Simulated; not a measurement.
ZrH2 in space group I4/mmm (No. 139; H on 4d, Zr on 2a) under volume change, r²SCAN in a plane-wave PAW code, shape and atoms relaxed at each volume.

```tsv
V (Å³/atom)	E − E(relaxed) (meV/atom)	P (GPa)
8.333	?	?
8.608	15.6	9.53
8.882	3.7	4.43
9.157	0.0	0.00
9.432	3.4	-3.83
9.706	12.9	-7.15
9.981	?	?
```

Task: Some entries are withheld; supply them.

Result: 
- 9.981, E − E(relaxed) (meV/atom): 27.6
- 9.981, P (GPa): -10.03
- 8.333, E − E(relaxed) (meV/atom): 36.8
- 8.333, P (GPa): 15.36

Task: What does a third-order Birch–Murnaghan fit give for V₀, B₀ and B′?

Result: V₀ = 9.16 Å³/atom, B₀ = 137 GPa, B′ = 3.7.

The workflow started from an entry of the Crystallography Open Database (COD). Its standing as an ambient phase is unchecked. The r²SCAN relaxation kept the symmetry of its start; whether a distortion lowers the energy is not shown. The run is not spin-polarised.

Potentials: the later of the program's two PAW sets.
